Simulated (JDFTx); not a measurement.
Hg(1 0 -1 1) slab cut from bulk Hg (space group P6/mmm, indices of the conventional cell, lattice of the Materials Project entry mp-10861, not re-optimised): 12 atoms in 12 planes, a 1x1 cell of 31.19 Å² (|a| = 5.467, |b| = 6.327 Å), 8.8 Å between the outermost planes, cell height 24.8 Å, 4×4×1 k mesh, Fermi smearing 0.01 Ha, no spin polarisation. Mercury is a liquid at ambient conditions; this is a crystal of it.

Computed with a modified build of JDFTx: PBE, GBRV ultrasoft potentials, plane waves to 20/100 Ha. Vacuum. The outer atoms relax from bulk positions, keeping the cell's symmetry; the lattice is not PBE's own optimum in this code, and that strain can shift the moves by a few hundredths of an ångström. Input:

```
lattice \
  10.3305657488 5.1652828650 0.0000000000 \
  0.0000000000 10.7829092267 0.0000000000 \
  0.0000000000 0.0000000000 46.8652078907
coords-type Lattice
ion Hg 0.2584779460 0.7330441090 -0.1776050420 1
ion Hg 0.9511117130 0.3477765750 -0.1598445380 1
ion Hg 0.6437454800 0.9625090400 -0.1420840340 1
ion Hg 0.4142805480 0.4214389030 -0.0710420170 0
ion Hg 0.1069143160 0.0361713690 -0.0532815130 0
ion Hg 0.7995480830 0.6509038350 -0.0355210080 0
ion Hg 0.5700831510 0.1098336970 0.0355210080 0
ion Hg 0.2627169180 0.7245661630 0.0532815130 0
ion Hg 0.9553506860 0.3392986290 0.0710420170 0
ion Hg 0.7258857540 0.7982284920 0.1420840340 1
ion Hg 0.4185195210 0.4129609580 0.1598445380 1
ion Hg 0.1111532880 0.0276934230 0.1776050420 1
ion-species pseudo/hg_pbe_v1.upf
elec-cutoff 20 100
elec-ex-corr gga-PBE
coulomb-interaction Slab 001
coulomb-truncation-embed 0 0 0
kpoint-folding 4 4 1
elec-smearing Fermi 0.01
lcao-params 10
elec-n-bands 91
electronic-scf nIterations 100 energyDiffThreshold 1e-07
ionic-minimize nIterations 10 energyDiffThreshold 1e-5 knormThreshold 4e-4
dump-name vac.$VAR
dump End State Ecomponents EigStats BandEigs Forces ElecDensity IonicPositions Fillings Kpoints Dtot
```

### Question
How far do the free atoms of the upper face move along the normal, and how much energy is released?

### Answer
Hg (atom 12) 0.16 Å, Hg (atom 11) 0.26 Å, Hg (atom 10) 0.12 Å (positive: outward). The free energy falls by 0.082 eV per cell, 21 mJ/m².
